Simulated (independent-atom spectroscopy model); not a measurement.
# Angle-resolved photoemission from 0.66 nm Zr on Si

Calculated: angle-resolved photoelectron peak ratio of a uniform film on a substrate, with effective attenuation lengths from TPP-2M inelastic mean free paths (nominal band gaps) corrected for elastic scattering by the single-scattering albedo, Dirac-Hartree-Slater cross sections, magic-angle geometry in the dipole approximation. Angles are from the surface normal. Film Zr (6.31 g/cm³) on Si (2.33 g/cm³), photon energy 1486.7 eV, peaks Zr 3p3/2 (film) and Si 2s (substrate).

Attenuation lengths: 1.98 nm for the film peak in the film, 2.24 nm for the substrate peak in the film and 2.75 nm in the substrate.

The ratio is R = R∞·[1 − exp(−d/(L_f cos θ))]/exp(−d/(L_s cos θ)), with L_f and L_s the first two lengths and R∞ = 3.235 the ratio of the bulk signals, which holds the third.

```
emission angle (°)  film/substrate ratio
                 0                  1.23
                10                  1.25
                20                  1.32
                30                  1.45
                40                  1.67
                45                  1.84
                50                  2.07
                55                  2.38
```
